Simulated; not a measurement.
HfTc:
```cif
data_HfTc
_chemical_formula_sum 'Hf1 Tc1'
_space_group_name_H-M_alt 'Pm-3m'
_space_group_IT_number 221
_space_group_name_Hall '-P 4 2 3'
_cell_length_a 3.26682
_cell_length_b 3.26682
_cell_length_c 3.26682
_cell_angle_alpha 90.000
_cell_angle_beta 90.000
_cell_angle_gamma 90.000
loop_
_atom_site_label
_atom_site_type_symbol
_atom_site_symmetry_multiplicity
_atom_site_Wyckoff_symbol
_atom_site_fract_x
_atom_site_fract_y
_atom_site_fract_z
_atom_site_occupancy
Hf1 Hf 1 a 0.00000 0.00000 0.00000 1
Tc1 Tc 1 b 0.50000 0.50000 0.50000 1
```

This is the PBE-relaxed structure.

### Question
All from DFT-PBE with PAW potentials, unless another level is named. Give the formation energy from the elements (no fitted shifts).

### Answer
-0.44 eV/atom.

### Question
What about the density of states at the Fermi level?

### Answer
0.81 states/eV per atom (mean over ±0.08 eV).

The workflow started from an entry of the Crystallography Open Database (COD). Its standing as an ambient phase is unchecked. The cell was relaxed with PBE under the symmetry of its start; whether a distortion lowers the energy is not shown. The run is not spin-polarised. The references are the lowest solids computed at this level, not always the standard phases. Spin–orbit coupling is left out wherever it is not named.

Potentials: the later of the program's two PAW sets.
